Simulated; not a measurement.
The cell whose phonons are given is a generated cell of P2W: the first start was made by placing the elements on the sites of a structure type, and the end was not matched to a known phase here, so it may be hypothetical.

Phonons of a relaxed structure of P2W by density-functional perturbation theory (low response-accuracy setting, no LO–TO term) at Γ and zone-boundary points with q components 0 or ½ of the primitive reciprocal vectors. These are PBE (plane waves to 420 eV, PAW, scalar-relativistic) values and carry that method's errors. Γ-centred k-mesh 20×20×20, Fermi–Dirac smearing 0.05 eV. The values are rounded to 5 cm⁻¹; in metals and narrow-gap cells they move by 10 % and more with mesh and smearing.

```yaml
crystal:
  lattice:
    - [-1.62149, 1.62149, 3.93923]
    - [1.62149, -1.62149, 3.93923]
    - [1.62149, 1.62149, -3.93923]
  atoms:
    - { symbol: W, position: [0.00000, 0.00000, 0.00000] }
    - { symbol: P, position: [0.33210, 0.33210, 0.00000] }
    - { symbol: P, position: [0.66790, 0.66790, 0.00000] }
```

Space group I4/mmm (No. 139), AFLOW prototype AB2_tI6_139_a_e (C11_b, as in Si2Mo).

Is this structure dynamically stable at those wavevectors?

It is dynamically unstable: imaginary modes at N (½, 0, 0) (70i cm⁻¹), M (½, ½, ½) (100i cm⁻¹).

Give the phonon wavenumbers.


```tsv
q	wavenumbers (cm⁻¹; i marks imaginary)
Γ	0 (×3), 160 (×2), 240, 250 (×2), 335
N (½, 0, 0)	70i, 70, 75, 155, 235, 245, 250, 305, 355
X (½, ½, 0)	30, 60, 65, 215, 240, 250, 300, 325, 330
M (½, ½, ½)	100i (×2), 70, 185 (×2), 205 (×2), 230, 375
```

The atoms are displaced along the most unstable mode at M (½, ½, ½) (one member of a degenerate set) (largest move 0.15 Å) and cell and atoms are relaxed. What results?

The pattern moves W by 1.00, P by 0.60 (largest amplitude of each element, relative to the largest of all) and lowers the symmetry to Pmmn (No. 59) in a cell of 6 atoms. On relaxation it does not go back: it reaches Pmmn (No. 59), 0.01 eV/atom below the parent; volume +1.1 %.

```cif
data_P4W2
_chemical_formula_sum 'W2 P4'
_space_group_name_H-M_alt 'Pmmn :1'
_space_group_IT_number 59
_space_group_name_Hall 'P 2 2ab -1ab'
_cell_length_a 3.24096
_cell_length_b 7.87846
_cell_length_c 3.28165
_cell_angle_alpha 90.000
_cell_angle_beta 90.000
_cell_angle_gamma 90.000
loop_
_space_group_symop_operation_xyz
  'x, y, z'
  '-x, -y, z'
  'x+1/2, -y+1/2, -z'
  '-x+1/2, y+1/2, -z'
  '-x+1/2, -y+1/2, -z'
  'x+1/2, y+1/2, -z'
  '-x, y, z'
  'x, -y, z'
loop_
_atom_site_label
_atom_site_type_symbol
_atom_site_symmetry_multiplicity
_atom_site_Wyckoff_symbol
_atom_site_fract_x
_atom_site_fract_y
_atom_site_fract_z
_atom_site_occupancy
W1 W 2 a 0.00000 0.00000 0.69477 1
P1 P 4 e 0.50000 0.16811 0.25777 1
```

No spin polarisation in the result.
